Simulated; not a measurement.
Values for one crystal, relaxed and computed with an electronic-structure code at the PBEsol level (PAW); other levels are named.

- Volume per atom: 21.77 Å³
- Electronic character: metallic (no gap)
- Mechanical stability: unstable (C has a negative eigenvalue)
- Elastic constants (relaxed ions, GPa): C11 = 204, C12 = 51.6, C44 = -21.2
- Bulk modulus (Birch–Murnaghan fit): 103 GPa
- Highest zone-centre frequency: 156 cm⁻¹
- Pressure derivative B′: 4.5

Problem. Which of these materials gives this?
(A) AlCo, rock salt
(B) ZrAg, rock salt
(C) ZrMo, rock salt
(D) AlNi, rock salt

Solution. B, ZrAg, rock salt

Space group Fm-3m (rock salt). The start of the workflow was typed in or built on a structure type; neither database checked (COD, Materials Project) lists it. COD files the formula under space group No. 129, so this cell is another polymorph or a model. Its standing as an ambient phase is unchecked. The PBEsol relaxation kept the symmetry of its start. The run is not spin-polarised. Its formation energy is positive at this level, so the cell may be metastable or incomplete. As this level gives no gap, shear constants depend on the k-mesh and smearing (Fermi–Dirac, 0.1 eV here). As this level gives no gap, phonon frequencies hold no LO–TO term and depend on the k-mesh and smearing (Fermi–Dirac, 0.1 eV here). Spin–orbit coupling is left out wherever it is not named.

Potentials: the earlier of the program's two PAW sets. The files were generated under PBE; for other functionals the program regenerates the frozen cores, and for LDA and PBEsol the local potential too.
